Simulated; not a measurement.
TiC (rock salt)

```xyz
4
Lattice="0.0000 4.3329 4.3329 2.1665 0.0000 2.1665 2.1665 2.1665 0.0000" Properties=species:S:1:pos:R:3 pbc="T T T"
Ti     0.0000     0.0000     0.0000
Ti     2.1665     4.3329     2.1665
C      2.1665     2.1665     2.1665
C      2.1665     4.3329     4.3329
```

A phonon eigenvector at L = (0.5, 0.0, 0.0) is frozen into this cell: atom i moves by Q times the vector below, so Q is the largest atomic displacement, in Å. The cell is held. (q is in reciprocal vectors of the primitive cell; the cell shown is doubled to hold the pattern.)

| atom | x | y | z |
|---|---|---|---|
| Ti1 | -0.577 | 0.577 | 0.577 |
| Ti2 | 0.577 | -0.577 | -0.577 |

Atoms not listed stay in place.

Calculation: PBE (plane waves to 420 eV, PAW, scalar-relativistic). k mesh 9×18×18 (Γ-centred), Fermi-Dirac smearing 0.05 eV. The energy includes the smearing's −TS. With partly filled bands, energies and forces of such displacements shift with the k mesh and the smearing. The relaxation of TiC began in Pnma and ended in this group. TiC is run without spin polarisation. TiC was relaxed with its symmetry unable to fall. The zero of ΔE is the undisplaced structure. The last digit holds for this mesh only.

```
Q (Å)    ΔE (meV/cell)
-------  -------------
-0.2800         2626.7
-0.2333         1856.6
-0.1867         1204.7
-0.1400       withheld
-0.0933          306.1
-0.0467           76.8
0.0000             0.0
0.0467            76.8
0.0933           306.1
0.1400        withheld
0.1867          1204.7
0.2333          1856.6
0.2800          2626.7
```

Problem. Fit an even polynomial form (powers 2, 4, 6) to the given rows and predict ΔE at Q = -0.1400.

Solution. Least squares on the 11 given rows: ΔE = (35310)·Q² + (-19950)·Q⁴ + (-39470)·Q⁶, in meV/cell with Q in Å; root-mean-square residual 0.17 meV/cell. At -0.1400 the fit gives 684.1 meV/cell; the calculation gives 684.3 meV/cell, so the interpolation is off by -0.2 (-0.0 %). The quadratic term alone would give 692.1 meV/cell.

(A displaced cell: forces are minus the slopes of the energy, force constants its curvatures, and phonons follow from these.)
